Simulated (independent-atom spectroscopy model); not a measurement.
SnO₂: microprobe k-ratios

Material: SnO₂, density 6.95 g/cm³ (nominal value). Simulated microprobe data: single-scattering Monte Carlo (8000 tracks, Dirac elastic cross sections, Joy-Luo stopping), k-ratios against notional pure-element standards, absorption on the way out, no fluorescence or Coster-Kronig feeding. H to Be give no line. Absorption of lines under 1 keV comes from tables that are poor there, so their k-ratios are uncertain by tens of per cent; lines near an edge of the matrix are ill-defined too.

Beam 15 keV at normal incidence, take-off angle 52.5°.

| line | mass share (%) | k-ratio | k / mass fraction | escaping fraction | mean depth (nm) |
| --- | --- | --- | --- | --- | --- |
| Sn Lα | 78.8 | 0.720 | 0.91 | 0.93 | 230 |
| O Kα | 21.2 | 0.139 | 0.65 | 0.37 | 280 |

Run: 0.43 s of CPU time on 1 thread of Intel(R) Xeon(R) Processor @ 2.60GHz (shared host), peak memory 0.87 GiB. The time includes the standards where they had not yet been cached.
